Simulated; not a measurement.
Q: Free-standing sheets of C6H, diamond (111) sheet of 6 bilayers layer and FSi, capped honeycomb (chair)-type layer are relaxed with the unnamed program at the PBE level (PAW). Aligned at the vacuum level, what band offsets and what type of junction result?

A: C6H: VBM -3.53, CBM -0.83 eV; FSi: VBM -6.44, CBM -5.76 eV. Valence offset 2.91 eV (C6H higher), conduction offset 4.92 eV (FSi lower): type III (broken gap).

Mismatch of the primitive lattice constants: 2.527 against 3.967 Å, 36.3 %.

Natural alignment of Kohn–Sham levels: no interface dipole, strain or quasiparticle shift.

All cells were relaxed under the symmetry of their starts (and spin orders); stability against distortions was not tested throughout. Constructed layers (a layer type filled with these elements): C6H, diamond (111) sheet of 6 bilayers layer; FSi, capped honeycomb (chair)-type layer.

Potentials: the later of the program's two PAW sets.
